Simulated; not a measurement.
**How much do the gradients of Bi2S3 depend on the method?**

Cell: an entry of the Crystallography Open Database (COD), its atoms then relaxed with PBE in this cell.

Space group Pnma (No. 62); a = 11.3540, b = 3.9911, c = 11.1880 Å.

```
site  Wyckoff  site symmetry       x       y       z
 Bi1       4c            .m.  0.4868  0.2500  0.3251
 Bi5       4c            .m.  0.3388  0.7500  0.0322
  S9       4c            .m.  0.2846  0.2500  0.1923
 S13       4c            .m.  0.5497  0.7500  0.1293
 S17       4c            .m.  0.3779  0.7500  0.4438
```

One atom of each set is listed.

First run. Level of theory: DFT, PBE, plane waves and PAW, scalar-relativistic, 420 eV cutoff, Γ-centred 3×7×3 k-points, Fermi–Dirac smearing 0.02 eV.

| site | V_zz (10²¹ V/m²) | η |
| --- | --- | --- |
| Bi1 | 7.58 | 0.99 |
| Bi5 | -19.41 | 0.09 |
| S9 | -2.66 | 0.32 |
| S13 | 4.24 | 0.95 |
| S17 | -8.86 | 0.16 |

Second run. The same atoms and settings, except that the functional is r2SCAN and the cutoff is 500 eV.

(1) Given the first result, estimate the second.

Results:

(1) 

```csv
site,V_zz,η,change of V_zz
Bi1,8.87,0.96,+1.29
Bi5,-22.1,0.08,-2.73
S9,-2.82,0.20,-0.16
S13,4.61,0.85,+0.37
S17,-8.95,0.18,-0.09
```

The largest change of V_zz is on Bi5, from -19.41 to -22.1. In per cent, |V_zz| changes by +14 to +17 on Bi, +1 to +9 on S (all sites that start above 0.5).

Spin–orbit coupling is left out, which by the program's warning shifts gradients at and beside heavy atoms such as Bi by some per cent, and by up to a factor of two.

Of two timed runs behind this (inputs of 20 atoms), the shorter took 1.8 min of wall time and the longer 3.9 min, on 2 threads of Arm Neoverse V1. Launch command: `dft run input.yaml --threads 2 --pin off --max-ram 5120MiB --backend cpu --events-out ev --progress --plain --runs-dir out`. The hosts were shared, so the times are rough. The program was a development build.
